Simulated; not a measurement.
MgZnO$_{2}$ in space group P3m1 (No. 156; Mg on 1b, Zn on 1c, O on 1b, O on 1c), the unnamed program at the PBE level (PAW), all energies at zero smearing, with the estimated change up to a 700 eV cutoff added, with one set of potentials and settings (totals compare only within such a set). Cell of 4 atoms (1 Mg, 1 Zn, 2 O): -6380.891 eV.

```json
[
 {"element": "Mg", "reference phase": "P6_3/mmc, 2 atoms in the cell", "E (eV/atom)": "-1923.8026"},
 {"element": "Zn", "reference phase": "C2/m, 3 atoms in the cell", "E (eV/atom)": "-3319.0295"},
 {"element": "O", "reference phase": "C2/m, 4 atoms in the cell, spin-polarised", "E (eV/atom)": "-565.0000"}
]
```

Formation energy per atom, worked out: (-6380.891 − 1×(-1923.8026) − 1×(-3319.0295) − 2×(-565.0000))/4 = -2.015 eV/atom (-194 kJ per mol of atoms), at 0 K, without zero-point energy or fitted corrections.

The workflow started from a Materials Project entry (that database holds measured and hypothetical structures alike); the Crystallography Open Database copy checked does not list it. With Mg and Zn taken as one species the cell has the higher symmetry P6_3mc, so it may be an ordered model of a mixed-site phase. Whether it is the stable phase at ambient conditions was not checked. The cell was relaxed with PBE under the symmetry of its start; its stability against distortions is not shown here. The references are the lowest solids computed at this level, not always the standard phases (solids in place of the gases).

Potentials: the later of the program's two PAW sets.
